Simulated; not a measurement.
A run. Input:

Input:
```yaml
crystal:
  lattice:
    - [-1.3697602689, 1.9754851912, 4.1019844671]
    - [1.3697602689, -1.9754851912, 4.1019844671]
    - [1.3697602689, 1.9754851912, -4.1019844671]
  atoms:
    - { symbol: Mo, position: [0.0, 0.0, 0.0] }
    - { symbol: Pd, position: [0.3344936879, 0.3344936879, 0.0] }
    - { symbol: Pd, position: [0.6655063121, 0.6655063121, 0.0] }
kpoints:
  mp_grid: { grid: [18, 18, 18] }
hamiltonian:
  xc: r2scan
  pseudopotentials: { kind: paw }
scf:
  occupations: { method: gaussian, width: 0.1 }
relax:
  f_tol: 0.01
  max_steps: 60
  cell: { stress_tol: 0.015 }
output: { eigenvalues: true }
```

Output (shortened):

```
basis.fft_grid_basis auto: the FFT boxes are laid along the combinations [[1, 0, 1], [0, 1, 1], [0, 0, 1]] of the cell's own vectors, 3.951, 2.740 and 4.754 Å …
Pseudopotential: Mo, paw, valence charge 14
Pseudopotential: Pd, paw, valence charge 18
Functional definition: r2SCAN
Crystal: 3 atoms, lattice volume = 44.399 Å³
Basis set: ecut = 500 eV, 1101 PW (Γ), FFT grids on a1+a3, a2+a3, a3, exchange–correlation on 120×80×144 points (64 copies of the dense FFT grid, shifted against one another)
Bands: 30, of which v1, the nominal top of the filled ones, is band 25 counted from 1 (24 counted from 0)
Symmetry: 8 space group operations
Space group: Immm (ITA 71), of the structure as read, at distance tolerance 3.5e-5 Å
k-points: 865 of 5832
SCF iter   1: F=—  HF=-18939.328672 eV  |F-HF|=—  |Δ(HF+E_count)|=         —  Δρ=2.05e-2  dr2=2.43e-1  dr2_τ=5.59e-2  ethr=1.77e-3  ⟨swp⟩=5.5  Hψ=102483  notcnv=0
preconditioner: auto → Kerker (q_TF=auto, 2.783 Å⁻¹)
SCF iter   2: F=—  HF=-18939.343341 eV  |F-HF|=—  |Δ(HF+E_count)|=   1.47e-2  Δρ=9.86e-3  dr2=2.49e-2  dr2_τ=1.20e-2  ethr=4.86e-4  ⟨swp⟩=2.0  Hψ=36509  notcnv=0  defer=443
SCF iter   3: F=—  HF=-18939.342114 eV  |F-HF|=—  |Δ(HF+E_count)|=   1.23e-3  Δρ=4.82e-3  dr2=4.26e-3  dr2_τ=2.60e-4  ethr=4.98e-5  ⟨swp⟩=2.7  Hψ=43478  notcnv=0  defer=443
SCF iter   4: F=—  HF=-18939.342064 eV  |F-HF|=—  |Δ(HF+E_count)|=   4.96e-5  Δρ=1.19e-3  dr2=3.30e-4  dr2_τ=1.74e-5  ethr=8.53e-6  ⟨swp⟩=2.1  Hψ=44662  notcnv=0  defer=443
SCF iter   5: F=—  HF=-18939.342139 eV  |F-HF|=—  |Δ(HF+E_count)|=   7.48e-5  Δρ=2.55e-4  dr2=1.97e-5  dr2_τ=5.45e-6  ethr=6.61e-7  ⟨swp⟩=2.0  Hψ=36531  notcnv=0  defer=443
SCF iter   6: F=—  HF=-18939.342151 eV  |F-HF|=—  |Δ(HF+E_count)|=   1.24e-5  Δρ=7.53e-5  dr2=2.61e-6  dr2_τ=1.79e-7  ethr=3.94e-8  ⟨swp⟩=2.0  Hψ=39371  notcnv=0  defer=443
SCF iter   7: F=—  HF=-18939.342153 eV  |F-HF|=—  |Δ(HF+E_count)|=   1.33e-6  Δρ=1.55e-5  dr2=1.32e-7  dr2_τ=6.04e-9  ethr=5.21e-9  ⟨swp⟩=2.0  Hψ=36806  notcnv=0  defer=443
SCF iter   8: F=-18939.342153 eV  HF=-18939.342153 eV  |F-HF|=1.88e-9  |Δ(HF+E_count)|=   8.34e-8  Δρ=4.49e-6  dr2=9.75e-9  dr2_τ=4.28e-10  ethr=2.00e-10  ⟨swp⟩=6.0  Hψ=91441  notcnv=0
SCF 1 converged in 8 iterations: F = -18939.342153 eV  dr2 = 9.75e-9
relax step   1: F+E_penalty+E_count = -18939.34215280 eV  Δ(F+E_penalty+E_count) = +0.000e0 eV  max|allowed force component| = 5.329e-3 eV/Å  Δτ_max = 0.0000 Å  P = +0.018 GPa  Ω = 44.399 Å³  (8 SCF iters, dr2 threshold 1.00e-7 eV, accepted)
Crystal: 3 atoms, lattice volume = 44.404 Å³
iter 1 solved again at ethr=1.90e-8 eV; its pass at ethr=3.10e-3 eV (dr2=9.51e-6 eV) is discarded
SCF iter   1: F=—  HF=-18939.342021 eV  |F-HF|=—  |Δ(HF+E_count)|=         —  Δρ=1.52e-4  dr2=6.25e-6  dr2_τ=1.35e-4  ethr=1.90e-8  ⟨swp⟩=3.0  Hψ=121187  notcnv=0
preconditioner: auto → Kerker (q_TF=auto, 2.783 Å⁻¹)
SCF iter   2: F=—  HF=-18939.342163 eV  |F-HF|=—  |Δ(HF+E_count)|=   1.42e-4  Δρ=1.06e-4  dr2=4.12e-6  dr2_τ=2.75e-7  ethr=1.25e-8  ⟨swp⟩=2.2  Hψ=47942  notcnv=0
SCF iter   3: F=—  HF=-18939.342163 eV  |F-HF|=—  |Δ(HF+E_count)|=   4.17e-8  Δρ=6.49e-5  dr2=1.61e-6  dr2_τ=7.39e-8  ethr=8.25e-9  ⟨swp⟩=1.0  Hψ=25950  notcnv=0
SCF iter   4: F=—  HF=-18939.342164 eV  |F-HF|=—  |Δ(HF+E_count)|=   3.19e-7  Δρ=2.90e-5  dr2=5.41e-7  dr2_τ=7.13e-8  ethr=3.22e-9  ⟨swp⟩=2.0  Hψ=38569  notcnv=0
SCF iter   5: F=-18939.342164 eV  HF=-18939.342164 eV  |F-HF|=8.83e-9  |Δ(HF+E_count)|=   5.24e-8  Δρ=7.49e-6  dr2=1.94e-8  dr2_τ=1.58e-9  ethr=9.97e-11  ⟨swp⟩=3.0  Hψ=97579  notcnv=0
SCF 2 converged in 5 iterations: F = -18939.342164 eV  dr2 = 1.94e-8
relax step   2: F+E_penalty+E_count = -18939.34216370 eV  Δ(F+E_penalty+E_count) = -1.090e-5 eV  max|allowed force component| = 7.901e-3 eV/Å  Δτ_max = 0.0004 Å  P = -0.015 GPa  Ω = 44.404 Å³  energy of the carried Pulay correction = -8.076e-6 eV  (5 SCF …
Crystal: 3 atoms, lattice volume = 44.401 Å³
iter 1 solved again at ethr=3.09e-9 eV; its pass at ethr=3.10e-3 eV (dr2=1.55e-6 eV) is discarded
SCF iter   1: F=—  HF=-18939.342153 eV  |F-HF|=—  |Δ(HF+E_count)|=         —  Δρ=6.25e-5  dr2=1.61e-6  dr2_τ=3.10e-5  ethr=3.09e-9  ⟨swp⟩=2.0  Hψ=112922  notcnv=0
preconditioner: auto → Kerker (q_TF=auto, 2.783 Å⁻¹)
SCF iter   2: F=—  HF=-18939.342174 eV  |F-HF|=—  |Δ(HF+E_count)|=   2.17e-5  Δρ=4.26e-5  dr2=7.25e-7  dr2_τ=8.20e-8  ethr=3.09e-9  ⟨swp⟩=2.0  Hψ=47683  notcnv=0
SCF iter   3: F=—  HF=-18939.342174 eV  |F-HF|=—  |Δ(HF+E_count)|=   3.31e-8  Δρ=2.63e-5  dr2=2.44e-7  dr2_τ=1.24e-8  ethr=1.45e-9  ⟨swp⟩=1.0  Hψ=25950  notcnv=0
SCF iter   4: F=—  HF=-18939.342174 eV  |F-HF|=—  |Δ(HF+E_count)|=   1.11e-9  Δρ=8.81e-6  dr2=4.25e-8  dr2_τ=9.84e-9  ethr=4.88e-10  ⟨swp⟩=2.0  Hψ=37232  notcnv=0
SCF iter   5: F=-18939.342174 eV  HF=-18939.342174 eV  |F-HF|=5.24e-10  |Δ(HF+E_count)|=   3.55e-9  Δρ=1.42e-6  dr2=4.88e-10  dr2_τ=7.41e-11  ethr=3.11e-11  ⟨swp⟩=4.0  Hψ=84221  notcnv=0
SCF 3 converged in 5 iterations: F = -18939.342174 eV  dr2 = 4.88e-10
relax step   3: F+E_penalty+E_count = -18939.34217430 eV  Δ(F+E_penalty+E_count) = -1.060e-5 eV  max|allowed force component| = 8.571e-4 eV/Å  Δτ_max = 0.0003 Å  P = +0.007 GPa  Ω = 44.401 Å³  energy of the carried Pulay correction = -3.021e-6 eV  (5 SCF …
Crystal: 3 atoms, lattice volume = 44.401 Å³
iter 1 solved again at ethr=7.93e-9 eV; its pass at ethr=3.10e-3 eV (dr2=3.97e-6 eV) is discarded
SCF iter   1: F=—  HF=-18939.342177 eV  |F-HF|=—  |Δ(HF+E_count)|=         —  Δρ=1.19e-5  dr2=2.50e-9  dr2_τ=8.47e-9  ethr=7.93e-9  ⟨swp⟩=3.8  Hψ=180478  notcnv=0
preconditioner: auto → Kerker (q_TF=auto, 2.783 Å⁻¹)
SCF iter   2: F=—  HF=-18939.342177 eV  |F-HF|=—  |Δ(HF+E_count)|=   2.41e-7  Δρ=6.12e-6  dr2=1.03e-9  dr2_τ=5.04e-9  ethr=5.01e-12  ⟨swp⟩=2.8  Hψ=48175  notcnv=0
SCF iter   3: F=—  HF=-18939.342177 eV  |F-HF|=—  |Δ(HF+E_count)|=   7.85e-8  Δρ=1.91e-6  dr2=3.12e-10  dr2_τ=4.64e-10  ethr=2.05e-12  ⟨swp⟩=2.0  Hψ=37241  notcnv=0
SCF iter   4: F=—  HF=-18939.342177 eV  |F-HF|=—  |Δ(HF+E_count)|=   7.41e-9  Δρ=2.88e-7  dr2=2.64e-11  dr2_τ=3.30e-12  ethr=1.00e-12  ⟨swp⟩=2.0  Hψ=36859  notcnv=0
SCF iter   5: F=—  HF=-18939.342177 eV  |F-HF|=—  |Δ(HF+E_count)|=  2.91e-11  Δρ=1.02e-7  dr2=4.73e-12  dr2_τ=5.06e-13  ethr=1.00e-12  ⟨swp⟩=1.0  Hψ=25950  notcnv=0
SCF iter   6: F=-18939.342177 eV  HF=-18939.342177 eV  |F-HF|=3.64e-12  |Δ(HF+E_count)|=    0.00e0  Δρ=4.49e-8  dr2=1.31e-12  dr2_τ=1.42e-13  ethr=1.00e-12  ⟨swp⟩=5.0  Hψ=102405  notcnv=0
SCF 4 converged in 6 iterations: F = -18939.342177 eV  dr2 = 1.31e-12
relax step   4: F+E_penalty+E_count = -18939.34217707 eV  Δ(F+E_penalty+E_count) = -2.767e-6 eV  max|allowed force component| = 8.652e-4 eV/Å  Δτ_max = 0.0000 Å  P = +0.007 GPa  Ω = 44.401 Å³  stress off target by 1.36e-2 GPa  SCF on the basis re-selected at …
basis re-selected at this cell: Δ(F+E_penalty+E_count) = -2.767e-6 eV, ΔP = +0.000 GPa vs the last step
the relaxation is at rest under the 8 symmetry operations that the run kept from its start: a minimum is not shown …
SCF converged after 6 iterations
Stability not checked: this state was not tested for a lower state beside it, because too few of the mixer's solves of this state at the end of the SCF gave a …
Free energy (F): -18939.342177 eV
Harris-Foulkes:  -18939.342177 eV  (|F-HF|=3.64e-12)
Internal energy: -18939.332111 eV  (E = F + TS)
E sigma→0 (E₀):  -18939.337144 eV
Entropy (-TS):   -0.010066 eV (-3.355 meV/atom)
Fermi energy:    21.015969 eV
--- Per-component energies (eV) ---
  E_band       = -362.533312
  E_kinetic    = 1469.411176
  E_local      = -4343.946641  (includes V_loc(G=0)·N_el)
  E_nonlocal   = 574.143056
  E_hartree    = 1723.518277
  E_xc         = -500.075958
  E_vxc        = -723.481912  (∫ρ·V_xc dr)
  E_paw        = -10759.515000  (= ΣΔE_a)
  E_vpaw       = -837.400197  (= ΣTr[D̂ρ^β])
  E_aug_tail   = 0.000227  (compensation charges beyond the density's cutoff)
  E_vtau       = 51.704465  (kinetic-family band-sum trace: ∫τ·v_τ [+ j·A + Jᵃ·Aᵃ] dr)
  E_ewald      = -7101.741870
  E_core_change = -1.125377  (= ΣΔE_core)
  E_smearing   = -0.010066  (= −TS)
  E_closure    = 0.000000  (closes the sum)
  Σ components = -18939.342177   (vs F -18939.342177, Δ=0.00e0)
  [band-id]    e_kinetic+e_local+e_nonlocal+2·e_hartree+e_vxc+e_vpaw+e_augmentation_tail+e_vtau = -362.533272   (vs E_band -362.533312, Δ=3.94e-5)
--- Forces (eV/Å), atoms counted from 1 ---
  atom   1  Mo     0.00000000     0.00000000     0.00000000
  atom   2  Pd     0.00000000     0.00000000     0.00086523
  atom   3  Pd     0.00000000     0.00000000    -0.00086523
  max |Σ_I F_I| component: 0.00e0 eV/Å
--- Stress (GPa, compression-positive) ---
        0.013632       0.000000       0.000000
        0.000000       0.002417       0.000000
        0.000000       0.000000       0.004683
  P = ⅓ Tr σ = 0.0069 GPa (0.069 kbar)
--- Band table (eV; the first three rows and the last of 865) ---
  k-point 0: bands = ["-66.3517", "-66.3049", "-42.3710", "-31.3850", "-31.3188", "-31.1824", "-31.1436", "-31.0356", "-30.9750", "-15.7463", "-15.6934", "-15.0934", "12.9908", "15.6861", "16.0871", "16.4996", "16.8004", "17.2445", "17.3135", "17.6212", …
  k-point 1: bands = ["-66.3505", "-66.3048", "-42.3675", "-31.3843", "-31.3169", "-31.1820", "-31.1447", "-31.0410", "-30.9832", "-15.7429", "-15.6910", "-15.1239", "13.1152", "15.7493", "16.1511", "16.4895", "16.7300", "17.2447", "17.2477", "17.6148", …
  k-point 2: bands = ["-66.3472", "-66.3046", "-42.3577", "-31.3823", "-31.3111", "-31.1815", "-31.1486", "-31.0560", "-31.0064", "-15.7331", "-15.6842", "-15.2109", "13.4718", "15.9248", "16.3126", "16.4474", "16.5162", "17.1775", "17.2238", "17.5458", …
  k-point 864: bands = ["-66.3399", "-66.3167", "-42.3726", "-31.3352", "-31.3100", "-31.2524", "-31.1273", "-31.0474", "-30.9633", "-15.7573", "-15.6901", "-15.0923", "14.6100", "14.9954", "15.3046", "15.5157", "16.4408", "17.2617", "17.4589", "18.0608", …
--- Relaxed structure (3 steps of the walk, 3 accepted, 1 SCFs on fresh bases) ---
  F+E_penalty+E_count = -18939.34217707 eV   max|allowed force component| = 8.652e-4 eV/Å   (the final SCF, on the basis selected at the relaxed cell)
  cell:  # Å, volume = 44.4009 Å³
    - [-1.3701201755195356, 1.9739110620226996, 4.104362524767071]
    - [1.3701201755195356, -1.9739110620226996, 4.104362524767071]
    - [1.3701201755195356, 1.9739110620226996, -4.104362524767071]
  atoms:
    - { symbol: Mo, position: [0.0, 0.0, 0.0] }
    - { symbol: Pd, position: [0.3344837491202577, 0.3344837491202577, 0.0] }
    - { symbol: Pd, position: [0.6655162508797424, 0.6655162508797424, 0.0] }
```

Cost: very roughly 7 core-minutes on shared cores.

The workflow started from a Materials Project entry (that database holds measured and hypothetical structures alike); the Crystallography Open Database copy checked does not list it. With Mo and Pd taken as one species the cell is a slightly distorted fcc lattice, close to the higher symmetry Fm-3m, so it may be an ordered model of a mixed-site phase. Its standing as an ambient phase is unchecked. The r²SCAN relaxation kept the symmetry of its start; whether a distortion lowers the energy is not shown. The run is not spin-polarised. Spin–orbit coupling is left out wherever it is not named.

Potentials: the later of the program's two PAW sets.

The program is a plane-wave DFT code.
